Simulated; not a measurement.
Input and output of a one-shot G0W0 calculation on MgCdS2 as one 4-atom ordering (R3m) on the zincblende lattice (a PAW code, G0W0@HSE06 with 361 empty bands, a screening cutoff of 140 eV and a 4×4×4 mesh). Cell and atoms come from a relaxation with r2SCAN.

Input (YAML):
```yaml
crystal:
  lattice:
    - [2.0409297446, 1.1783313374, 6.6561560687]
    - [-2.0409297446, 1.1783313374, 6.6561560687]
    - [0.0, -2.3566626749, 6.6561560687]
  atoms:
    - { symbol: Mg, position: [1.0009461782, 0.0009461782, 0.0009461782] }
    - { symbol: Cd, position: [0.4990168106, 0.4990168106, 0.4990168106] }
    - { symbol: S, position: [0.3716237048, 0.3716237048, 0.3716237048] }
    - { symbol: S, position: [0.8784133064, 0.8784133064, 0.8784133064] }
kpoints:
  mp_grid: { grid: [4, 4, 4] }
hamiltonian:
  xc: hse06
scf:
  occupations: { method: fixed }
gw:
  n_empty_bands: 361
  ecut_chi: 140
  qp_bands: [v2, c2]
  qp_kpoints: band_edges
  screening: { model: contour_deformation }
```

Command: `dft run input.yaml --threads 2 --pin off --max-ram 3686MiB --backend cpu --events-out ev --progress --plain --runs-dir out`.

Task: It ran on 2 threads of Intel(R) Xeon(R) Processor @ 2.50GHz (Skylake/Cascade Lake) (shared host), load about 0.9 per core. About how long did it take, and what peak of host memory did it reach?

Result: About 24 min, with a peak of 1.6 GiB.

The output, standing remarks left out:
```
Functional definition: HSE06
Crystal: 4 atoms, lattice volume = 96.044 Å³
Basis set: ecut = 420 eV, 1901 PW (Γ)
Bands: 26, of which v1, the nominal top of the filled ones, is band 21 counted from 1 (20 counted from 0)
Symmetry: 6 space group operations
Space group: R3m (ITA 160)
k-points: 13 of 64 (time reversal used)
Exchange kernel: α = 0.2500, screened, ω = 0.2079 Å⁻¹, Wigner–Seitz truncation, v(0) = 1037.4372 eV·Å³, q-mesh 4×4×4
hybrid outer 1: dexx = +1.032e-2 eV, tail = 5.02e-5 eV
hybrid outer 2: dexx = +2.725e-7 eV, tail = 1.35e-7 eV, Δε = 2.60e-3 eV
Free energy (F): -11991.887698 eV
Fermi energy:    4.513559 eV
--- Per-component energies (eV) ---
  E_band       = -998.597363
  E_kinetic    = 796.361358
  E_local      = -6179.421632
  E_nonlocal   = 185.604112
  E_hartree    = 2661.964665
  E_xc         = -321.361403
  E_vxc        = -347.032559
  E_exx        = -162.571373
  E_paw        = -5499.415035
  E_vpaw       = -452.892484
  E_ewald      = -3472.224817
  E_core_change = -0.823583
--- G₀W₀: contour deformation, 7 samples at zero and on the imaginary axis and 1 off it, 64 q-points, 361 empty bands' worth ---
    ik  band        ε_KS         Σx   Σc(E_QP)       V_xc       Z   E_QP_lin       E_QP  E_QP is
     0    20      4.5136   -19.9605     1.8828   -17.6169  0.7897     4.0504     4.0528  root
     0    21      4.5136   -19.9605     1.8828   -17.6169  0.7897     4.0504     4.0528  root
     0    22      7.4663    -7.5054    -3.5355   -11.1594  0.8279     7.5849     7.5848  root
     0    23      9.5824    -6.2033    -3.7154   -10.1583  0.8272     9.8226     9.8220  root
     3    20      4.0057   -19.0594     1.8756   -16.6546  0.7892     3.4733     3.4765  root
     3    21      4.1080   -19.4226     1.9342   -16.9891  0.7882     3.6059     3.6088  root
     3    22      9.0505    -7.6699    -3.7323   -11.5960  0.8208     9.2445     9.2441  root
     3    23     10.2329    -5.3248    -3.6267    -9.1332  0.8262    10.4149    10.4145  root
     6    20      3.7229   -18.7030     1.9118   -16.2424  0.7877     3.1706     3.1742  root
     6    21      3.7873   -19.0225     1.9868   -16.5011  0.7865     3.2493     3.2528  root
     6    22      8.9410    -5.2529    -3.4115    -8.8020  0.8329     9.0787     9.0785  root
     6    23      9.2224    -7.1316    -3.7227   -11.0695  0.8261     9.4380     9.4376  root
     7    20      4.4642   -19.9343     1.8962   -17.5802  0.7893     4.0040     4.0064  root
     7    21      4.4642   -19.9343     1.8962   -17.5802  0.7893     4.0040     4.0064  root
     7    22      8.1556    -8.0749    -3.5875   -11.8127  0.8220     8.3060     8.3057  root
     7    23      9.6126    -6.1545    -3.7143   -10.0973  0.8259     9.8415     9.8410  root
    10    20      3.4110   -18.4787     1.9655   -15.9705  0.7863     2.8645     2.8682  root
    10    21      4.0828   -19.4173     1.9424   -16.9768  0.7878     3.5818     3.5848  root
    10    22      9.5876    -8.0010    -3.8565   -12.0827  0.8153     9.8132     9.8127  root
    10    23     10.0583    -5.4206    -3.6311    -9.2024  0.8259    10.2092    10.2089  root
    12    20      4.4124   -19.9181     1.9120   -17.5525  0.7888     3.9565     3.9588  root
    12    21      4.4124   -19.9181     1.9120   -17.5525  0.7888     3.9565     3.9588  root
    12    22      8.8410    -8.2017    -3.8185   -12.2089  0.8180     9.0299     9.0295  root
    12    23      9.5984    -6.0484    -3.6644    -9.9157  0.8235     9.8017     9.8012  root
```

The points are ik 0 = (0, 0, 0) (Γ), ik 3 = (0, 1/4, 1/4), ik 6 = (0, -1/2, -1/2), ik 7 = (1/4, 1/4, 1/4), ik 10 = (1/4, -1/2, -1/2), ik 12 = (-1/2, -1/2, -1/2); band 21 is the last filled one.

G0W0 moves the gap on the mesh from 2.95 eV (HSE06) to 3.53 eV (direct at Γ). Renormalisation factors Z lie between 0.79 and 0.83. G0W0 here is at a finite number of bands, screening cutoff and k mesh, not at the basis limit.

Values at 0 K without nuclear motion; spin polarisation is off, and the phase may be a hypothetical one.

The runs are scalar-relativistic, without spin-orbit coupling.

With a shallow d shell on the cation, G0W0 converges slowly in bands and cutoff, so these values are in doubt.
